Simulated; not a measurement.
MoIr:
Space group Pmma (No. 51); a = 4.455 Å, b = 2.773 Å, c = 4.845 Å, α = 90.00°, β = 90.00°, γ = 90.00°

| atom | site | symmetry | x | y | z |
|---|---|---|---|---|---|
| Mo | 2e | mm2 | 0.7500 | 0.0000 | 0.1705 |
| Ir | 2f | mm2 | 0.2500 | 0.5000 | 0.3249 |

Relaxed with PBE.

Problem. Which orbitals make up the states near the Fermi level in PBE (plane waves, PAW)?

Solution. Within 0.5 eV of the Fermi level: Mo 4d 56 %, Ir 5d 32 %, outside the projected shells 6 %. Projections are on Löwdin-orthogonalised atomic valence shells; empty p or d shells of many metals are not among them.

Problem. Tabulate the density of states.

Solution. States/eV per cell of 4 atoms, in 0.25 eV bins, energy from the Fermi level.

| E (eV) | total | Ir 5d | Mo 4d | Ir 6s |
|---|---|---|---|---|
| -7.85 | 0.29 | 0.01 | 0.01 | 0.13 |
| -7.60 | 0.36 | 0.01 | 0.01 | 0.17 |
| -7.35 | 0.46 | 0.02 | 0.02 | 0.23 |
| -7.10 | 0.53 | 0.03 | 0.03 | 0.26 |
| -6.85 | 0.63 | 0.05 | 0.06 | 0.30 |
| -6.60 | 0.93 | 0.15 | 0.17 | 0.39 |
| -6.35 | 1.97 | 0.49 | 0.55 | 0.63 |
| -6.10 | 2.64 | 0.79 | 0.80 | 0.74 |
| -5.85 | 2.79 | 1.18 | 0.87 | 0.49 |
| -5.60 | 4.00 | 2.02 | 1.27 | 0.40 |
| -5.35 | 5.13 | 2.88 | 1.55 | 0.31 |
| -5.10 | 4.86 | 2.91 | 1.43 | 0.16 |
| -4.85 | 4.74 | 2.82 | 1.39 | 0.12 |
| -4.60 | 4.01 | 2.52 | 1.10 | 0.11 |
| -4.35 | 5.84 | 3.72 | 1.58 | 0.15 |
| -4.10 | 5.13 | 3.28 | 1.40 | 0.11 |
| -3.85 | 4.41 | 2.94 | 1.14 | 0.10 |
| -3.60 | 4.91 | 3.12 | 1.44 | 0.13 |
| -3.35 | 4.52 | 2.87 | 1.29 | 0.11 |
| -3.10 | 2.68 | 1.75 | 0.74 | 0.06 |
| -2.85 | 4.91 | 3.20 | 1.36 | 0.13 |
| -2.60 | 5.59 | 3.39 | 1.79 | 0.16 |
| -2.35 | 5.27 | 3.16 | 1.71 | 0.16 |
| -2.10 | 6.07 | 3.55 | 2.06 | 0.16 |
| -1.85 | 6.37 | 3.64 | 2.25 | 0.14 |
| -1.60 | 3.85 | 1.91 | 1.59 | 0.09 |
| -1.35 | 4.21 | 1.81 | 2.05 | 0.10 |
| -1.10 | 5.49 | 2.11 | 2.92 | 0.11 |
| -0.85 | 4.73 | 1.82 | 2.44 | 0.10 |
| -0.60 | 4.99 | 1.81 | 2.64 | 0.10 |
| -0.35 | 4.44 | 1.40 | 2.52 | 0.09 |
| -0.10 | 3.07 | 1.01 | 1.69 | 0.06 |
| 0.15 | 2.41 | 0.76 | 1.35 | 0.05 |
| 0.40 | 2.04 | 0.62 | 1.17 | 0.04 |
| 0.65 | 1.94 | 0.59 | 1.16 | 0.03 |
| 0.90 | 2.40 | 0.74 | 1.47 | 0.04 |
| 1.15 | 2.91 | 0.98 | 1.73 | 0.05 |
| 1.40 | 3.24 | 1.20 | 1.88 | 0.06 |
| 1.65 | 4.30 | 1.58 | 2.52 | 0.08 |
| 1.90 | 5.00 | 1.75 | 3.01 | 0.09 |
| 2.15 | 4.91 | 1.56 | 3.08 | 0.10 |
| 2.40 | 4.29 | 1.12 | 2.88 | 0.11 |
| 2.65 | 4.38 | 1.06 | 3.05 | 0.11 |

The first step of the workflow began from a Materials Project structure, measured or hypothetical; the Crystallography Open Database files this formula in space group No. 51, but the cells were not matched. Its standing as an ambient phase is unchecked. The cell was relaxed with PBE under the symmetry of its start; its stability against distortions is not shown here. The run is not spin-polarised. Axis ratios of metals converge slowly with the k-mesh, so a and c are less sure than the volume. Spin–orbit coupling is left out wherever it is not named.

Potentials: the later of the program's two PAW sets.
